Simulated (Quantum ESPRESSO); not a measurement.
```
CELL_PARAMETERS angstrom
      4.33460    -4.51333     0.00000
      4.33460     4.51333     0.00000
     -0.21472     0.00000     5.98478
ATOMIC_POSITIONS crystal
  Cs 0.08465 0.08465 0.41624
  Ge 0.62905 0.62905 0.88353
  I  0.57020 0.57020 0.40799
  I  0.07120 0.62090 0.90212
  I  0.62090 0.07120 0.90212
```
The geometry is a computed Materials Project entry, not a measured one. It is CsGeI3 in Cm; whether this form has been observed was not checked. Stability against distortions was not tested.

A lattice sum over point charges, one formal value an element (Cs +1, Ge +2, I -1), with no Sternheimer factor, costs far less than a self-consistent run. Taken along the main axis of each site's self-consistent tensor, it gives:

```json
[
 {"site": "Cs (atom 1)", "V along that axis, point charges (a.u.)": "0.000"},
 {"site": "Ge (atom 2)", "V along that axis, point charges (a.u.)": "0.002"},
 {"site": "I1 (atom 3)", "V along that axis, point charges (a.u.)": "0.028"},
 {"site": "I2 (atoms 4, 5)", "V along that axis, point charges (a.u.)": "0.028"}
]
```

Task: How do the values of PBE PAW (JTH datasets; density from pw.x of a modified build of Quantum ESPRESSO, gradients reconstructed from it by a script) compare?

Result: 
```
site  Vzz, PAW (a.u.)  PAW over point charges
----  ---------------  ----------------------
Cs             -0.045                       –
Ge             -0.205                       –
I1              4.295                     150
I2              4.820                     170
```
  Cores are frozen. Cs, Ge, I had no test against all-electron runs. Spin–orbit coupling is left out, a limit on Cs, I.
